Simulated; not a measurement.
**Ca2Ti3O8: Field gradients at the nuclei**

The cell is a Materials Project structure (computed, not necessarily an observed phase), taken as it stands.

Space group C2/m (No. 12); a = 11.1537, b = 6.0799, c = 5.0618 Å, β = 110.49°.

```csv
site,Wyckoff,site symmetry,x,y,z
Ca,4i,m,0.7255,0.0000,0.6621
Ti3,2c,2/m,0.0000,0.0000,0.5000
Ti4,4g,2,0.5000,0.2343,0.0000
O6,4i,m,0.3962,0.0000,0.0477
O8,4i,m,0.9006,0.0000,0.0946
O10,8j,1,0.6037,0.7202,0.3933
```

One atom of each set is listed; the run and its k-mesh use a cell of 13 atoms with edges of 6.35, 6.35, 5.06 Å.

Level of theory: DFT, r2SCAN, plane waves and PAW, scalar-relativistic, 500 eV cutoff, Γ-centred 5×5×5 k-points, Fermi–Dirac smearing 0.02 eV.

V_zz is the principal component of the electric field gradient with the largest magnitude, η = (V_xx − V_yy)/V_zz and C_Q = eQV_zz/h.

⁴³Ca: I = 7/2, Q = -40.80 mb; ⁴⁷Ti: I = 5/2, Q = 302.0 mb; 17O: I = 5/2, Q = -25.58 mb. Nuclear quadrupole moments: year-2017 set (Pyykkö).

Question: What field gradients does the calculation give at each kind of site?

Answer: 

```tsv
site	atoms	first shell	V_xx, V_yy, V_zz (10²¹ V/m²)	η	C_Q (MHz)
Ca	2	6 O at 2.30–2.42 Å	1.33, 1.38, -2.70	0.02	2.67
Ti3	1	6 O at 1.96 Å	1.28, 1.79, -3.06	0.17	-22.4
Ti4	2	6 O at 1.90–2.11 Å	-0.48, -3.58, 4.06	0.76	29.7
O6	2	2 Ti at 1.90 Å, 1 Ca at 2.32 Å	0.34, 1.30, -1.64	0.58	1.01
O8	2	3 Ti at 1.96–2.11 Å, 1 Ca at 2.37 Å	-0.73, -1.45, 2.18	0.33	-1.35
O10	4	2 Ti at 1.94–1.96 Å, 2 Ca at 2.30–2.42 Å	0.68, 1.20, -1.87	0.28	1.16
```

At O6 V_zz stands upright on the plane through its three neighbours (within 11°).

The run took 37 s of wall time (37 s of CPU time) and 1.1 GiB at its peak, on 1 thread of AMD EPYC 9R14 (Zen 4) (x86_64; 2 cores open to the job, memory cap 2.5 GiB, no GPU), a shared host with a load of 0.2 a core.
